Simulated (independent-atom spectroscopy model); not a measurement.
# X-ray reflectivity of Ir / AlN / GaN

Calculated: specular X-ray reflectivity by Parratt recursion with Névot-Croce roughness and Henke factors; no beam divergence or background; θ is the grazing angle of incidence, not 2θ. Photon energy 10000 eV; layers from the top.

| layer | density (g/cm³) | thickness (nm) | roughness of its top (nm) |
| --- | --- | --- | --- |
| Ir | 19.69 | 1.68 | 0.56 |
| AlN | 3.14 | 13.4 | 0.56 |
| GaN | 6.15 | substrate | 0.58 |

(θ (°), log₁₀ R): (0.100, -0.02), (0.150, -0.03), (0.200, -0.06), (0.250, -0.54), (0.300, -0.45), (0.350, -0.87), (0.400, -1.14), (0.450, -1.08), (0.500, -1.15), (0.550, -1.36), (0.600, -1.58), (0.650, -1.63), (0.700, -1.66), (0.750, -1.78), (0.800, -1.98), (0.850, -2.13), (0.900, -2.18), (0.950, -2.24), (1.000, -2.39), (1.050, -2.59), (1.100, -2.73), (1.150, -2.79), (1.200, -2.87), (1.250, -3.05), (1.300, -3.26), (1.350, -3.41), (1.400, -3.48), (1.450, -3.60), (1.500, -3.81), (1.550, -4.06), (1.600, -4.22), (1.650, -4.31), (1.700, -4.47), (1.750, -4.74), (1.800, -5.08), (1.850, -5.28), (1.900, -5.38), (1.950, -5.61), (2.000, -6.10), (2.050, -6.76)

The reflectivity stays below one half from 0.25° on. Away from its ends the grid shows 2 minima deeper than 0.02 in log₁₀ R, and log₁₀ R is -6.8 at 2.05°.
